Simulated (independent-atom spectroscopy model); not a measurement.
# Simulated characterisation of AgSnF₆

Density 4.8 g/cm³ (from a cell in the Crystallography Open Database); formula mass 341 g/mol; mass fractions Ag 31.7 %, Sn 34.9 %, F 33.5 %.

**Electron mean free paths.** Computed with TPP-2M (inelastic) and free-atom Dirac partial waves (elastic, transport); the effective attenuation length for overlayers is L = λ(1 − 0.738 ω) with albedo ω = λ/(λ + λ_tr). The TPP-2M gap parameter is set to 0, which shortens the paths if the solid is an insulator. Both formulas are extrapolated above 2 keV.

TPP-2M valence count per formula unit: 57; free-electron plasmon energy 25.8 eV.

| energy (eV) | inelastic λ (nm) | elastic (nm) | transport (nm) | albedo | attenuation length (nm) |
| --- | --- | --- | --- | --- | --- |
| 200 | 0.680 | 0.617 | 1.45 | 0.319 | 0.520 |
| 500 | 1.19 | 0.993 | 3.45 | 0.257 | 0.966 |
| 1000 | 1.97 | 1.47 | 7.76 | 0.203 | 1.68 |
| 1400 | 2.56 | 1.80 | 12.0 | 0.175 | 2.23 |
| 1950 | 3.32 | 2.20 | 18.8 | 0.150 | 2.95 |
| 3000 | 4.70 | 2.89 | 34.6 | 0.120 | 4.28 |
| 5000 | 7.16 | 4.06 | 73.6 | 0.089 | 6.69 |
| 6560 | 8.98 | 4.90 | 112 | 0.074 | 8.49 |

**Electron-excited X-ray lines.** Line intensities are computed for a thin foil, without absorption or detector efficiency. Only a fixed set of main lines is modelled (Kα, Kβ; from Sc Lℓ, Lη, Lα, Lβ1-4,6,15, Lγ1-3; from Gd Mα and Mβ, which are rough), and Siegbahn partners within 80 eV are merged at their weighted mean. Lines under 0.5 % are left out.

Conditions: 200 keV beam, spectrum up to 20 keV.

| energy (keV) | assignment | relative intensity |
| --- | --- | --- |
| 0.677 | F Kα1,2 | 100.0 |
| 2.634 | Ag Lℓ | 1.1 |
| 2.984 | Ag Lα1,2 | 29.4 |
| 3.045 | Sn Lℓ | 1.1 |
| 3.151 | Ag Lβ1 | 11.2 |
| 3.223 | Ag Lβ3,4 | 2.8 |
| 3.348 | Ag Lβ2,15 | 2.7 |
| 3.443 | Sn Lα1,2 | 28.1 |
| 3.520 | Ag Lγ1 | 1.0 |
| 3.663 | Sn Lβ1 | 11.9 |
| 3.734 | Sn Lβ3,4 | 5.0 |
| 3.905 | Sn Lβ2,15 | 3.3 |
| 4.132 | Sn Lγ1 | 1.4 |
| 4.376 | Sn Lγ2,3 | 0.98 |

**Core-loss edges.** Calculated core-loss signals from Born partial cross sections, each subshell integrated from its own tabulated edge; fine structure, white lines and giant resonances are missing. Listed are K, p, d and f edges from 35 to 3200 eV; where a pair is split by more than 0.35 of the window only the lower edge is given, and overlap of windows is ignored.

Conditions: 80 keV beam, collection semi-angle 50 mrad, window 100 eV.

```tsv
edge (eV)	assignment	relative intensity	cross section (b)
58	Ag N2,3	100.0	128000
84	Sn N2,3	52.1	66800
368	Ag M4,5	20.0	25600
485	Sn M4,5	17.3	22200
573	Ag M2,3	2.9	3690
685	F K	8.8	1880
715	Sn M3	1.5	1880
```

**Photoelectron survey.** Peak areas are calculated for a homogeneous solid (computed cross sections, dipole angular factors, TPP-2M paths, tabulated binding energies of the elements, no chemical shifts). The TPP-2M gap parameter is set to 0, which shortens the paths if the solid is an insulator. Listed are full shells bound by more than 14 eV, with kinetic energy above 150 eV and area above 1 % of the strongest (a doublet is listed only if both partners pass the cuts on binding and kinetic energy, and then whole if its stronger partner passes 1 %); Auger lines and the 2s levels of N, O and F are left out, and shallow levels are bands in real solids.

Conditions: photon energy 1486.7 eV, 45° between source and analyser.

Peaks as binding energy (eV) (assignment, relative intensity): 23.9 (Sn 4d5/2, 10.5), 24.9 (Sn 4d3/2, 7.3), 58.3 (Ag 4p3/2, 8.3), 63.7 (Ag 4p1/2, 4.3), 83.6 (Sn 4p, 16.0), 97.0 (Ag 4s, 3.7), 137.1 (Sn 4s, 4.4), 368.3 (Ag 3d5/2, 57.4), 374.0 (Ag 3d3/2, 39.4), 484.9 (Sn 3d5/2, 73.1), 493.2 (Sn 3d3/2, 50.1), 573.0 (Ag 3p3/2, 36.1), 603.8 (Ag 3p1/2, 17.6), 685.4 (F 1s, 100.0), 714.6 (Sn 3p3/2, 37.2), 719.0 (Ag 3s, 11.0), 756.5 (Sn 3p1/2, 17.5), 884.7 (Sn 3s, 10.3).
